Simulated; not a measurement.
## Calculated with an electronic-structure code: CuNiCO, settings compared

input.yaml:

```yaml
crystal:
  lattice:
    - [3.40187107, 0.0, 0.0]
    - [0.0, 3.40187107, 0.0]
    - [0.0, 0.0, 7.69490968]
  atoms:
    - { symbol: Cu, position: [0.75, 0.25, 0.5] }
    - { symbol: Cu, position: [0.25, 0.75, 0.5] }
    - { symbol: C, position: [0.25, 0.25, 0.3442] }
    - { symbol: C, position: [0.75, 0.75, 0.6558] }
    - { symbol: Ni, position: [0.25, 0.75, 0.0] }
    - { symbol: Ni, position: [0.75, 0.25, 0.0] }
    - { symbol: O, position: [0.25, 0.25, 0.9256] }
    - { symbol: O, position: [0.75, 0.75, 0.0744] }
  symmetry: { tolerance: 0.0003 }
kpoints:
  mp_grid: { grid: [5, 5, 3], shift: [0, 0, 0] }
magnetization:
  spin_polarized: false
scf:
  occupations: { method: fermi_dirac }
hamiltonian:
  pseudopotentials: { kind: paw }
  xc: r2scan
basis:
  ecutwfc: 500
output:
  forces: true
  stress: true
  eigenvalues: true
  write_density: true
  write_potential: true
  elf: true
  volumetric_format: npy
```

The command:

```bash
dft run input.yaml --threads 1 --pin off --max-ram 2560MiB --backend cpu --events-out ev --progress --plain --runs-dir out
```

Origin of the cell: a known structure type with other elements, at an estimated volume, so it need not be a known compound.

The smearing width isn't typed, so it takes its default of 0.1 eV.

Output of this run (shortened):

```
SCF iter   1: F=—  HF=-26580.929865 eV  Δρ=3.42e-2  dr2=4.80e-1  dr2_τ=2.63e-1  defer=3
SCF iter   2: F=—  HF=-26581.236134 eV  Δρ=3.73e-2  dr2=9.62e-1  dr2_τ=5.90e-3  defer=12
SCF iter   3: F=—  HF=-26581.139114 eV  Δρ=1.47e-2  dr2=1.31e-1  dr2_τ=8.00e-4  defer=12
SCF iter   4: F=—  HF=-26581.119207 eV  Δρ=4.19e-3  dr2=2.10e-2  dr2_τ=2.09e-4  defer=12
SCF iter   5: F=—  HF=-26581.118788 eV  Δρ=1.98e-3  dr2=2.08e-3  dr2_τ=9.85e-5  defer=12
SCF iter   6: F=—  HF=-26581.118389 eV  Δρ=4.70e-4  dr2=1.17e-4  dr2_τ=6.61e-6  defer=12
SCF iter   7: F=—  HF=-26581.118386 eV  Δρ=1.49e-4  dr2=1.29e-5  dr2_τ=7.88e-7  defer=12
SCF iter   8: F=—  HF=-26581.118408 eV  Δρ=5.41e-5  dr2=3.19e-6  dr2_τ=7.34e-8  defer=12
SCF iter   9: F=—  HF=-26581.118408 eV  Δρ=3.95e-5  dr2=1.60e-6  dr2_τ=5.92e-9  defer=12
SCF iter  10: F=-26581.118408 eV  HF=-26581.118408 eV  Δρ=3.15e-6  dr2=9.20e-9  dr2_τ=2.50e-10
SCF 1 converged in 10 iterations: F = -26581.118408 eV  dr2 = 9.20e-9
SCF converged after 10 iterations
Free energy (F): -26581.118408 eV
Harris-Foulkes:  -26581.118408 eV  (|F-HF|=7.35e-9)
Internal energy: -26580.944418 eV  (E = F + TS)
E sigma→0 (E₀):  -26581.031413 eV
Entropy (-TS):   -0.173990 eV (-21.749 meV/atom)
Fermi energy:    10.864886 eV
--- Per-component energies (eV) ---
  E_band       = -1904.260934
  E_kinetic    = 1672.798056
  E_local      = -21409.361017  (includes V_loc(G=0)·N_el)
  E_nonlocal   = 2218.624403
  E_hartree    = 9268.027509
  E_xc         = -560.996769
  E_vxc        = -816.163532  (∫ρ·V_xc dr)
  E_paw        = -7151.096036  (= ΣΔE_a)
  E_vpaw       = -2160.920245  (= ΣTr[D̂ρ^β])
  E_aug_tail   = 0.002333  (compensation charges beyond the density's cutoff)
  E_vtau       = 54.708638  (kinetic-family band-sum trace: ∫τ·v_τ [+ j·A + Jᵃ·Aᵃ] dr)
  E_ewald      = -10617.627116
  E_core_change = -1.315782  (= ΣΔE_core)
  E_smearing   = -0.173990  (= −TS)
  Σ components = -26581.118408   (vs F -26581.118408, Δ=0.00e0)
--- Forces (eV/Å), atoms counted from 1 ---
  atom   1  Cu     0.000000     0.000000    -0.000000
[… 2 lines left out …]
  atom   4  C      0.000000     0.000000    -2.614102
  atom   5  Ni     0.000000     0.000000     0.000000
  atom   6  Ni     0.000000     0.000000    -0.000000
  atom   7  O      0.000000     0.000000    -0.417585
  atom   8  O      0.000000     0.000000     0.417585
  max |Σ_I F_I| component: 5.55e-17 eV/Å
--- Stress (GPa, compression-positive) ---
       26.836701       0.000000       0.000000
        0.000000      26.836701       0.000000
        0.000000       0.000000     -13.109148
  P = ⅓ Tr σ = 13.5214 GPa (135.214 kbar)
```

The same input was run again with these changes:

1. `scf.algorithm` default → density_mixing; `hamiltonian.hubbard` default → { sites: [{ species: Cu, l: d, u_eff: 3.0 }], double_counting: amf }; `scf.initial_density.chi_scale` default → 0.3
2. `scf.occupations.method` fermi_dirac → methfessel_paxton; `scf.occupations.width` default → 0.05
3. `scf.occupations.method` fermi_dirac → cold; `scf.occupations.width` default → 0.1
4. `kpoints.mp_grid.grid` [5, 5, 3] → [1, 1, 1]; `scf.max_iter` default → 100

```tsv
run	end	SCF iterations	P (GPa)	max force component (eV/Å)	gap on mesh (eV)	moment (μB)	ΔE(σ→0) (meV/atom)
base	converged	10	13.52	2.614	none	–	0
1	converged	24	13.51	2.637	none	–	–
2	converged	14	13.49	2.639	none	–	3.77
3	converged	14	13.45	2.642	none	–	3.84
4	converged	14	27.47	3.967	–	–	1021.02
```

Energies are compared only where functional, datasets, charge and starting cell are the same.

Not properties of the system: run 4 (one k-point for a small cell).

Caveats of the base run: no spin polarisation, so a magnetic state may lie lower; the k mesh is coarse if the cell is a metal.

Time of the base run: 9.7 s on 1 thread of Intel(R) Xeon(R) Platinum 8375C CPU @ 2.90GHz (Ice Lake), on a shared host, peak memory 0.62 GiB, from the program's own first density.
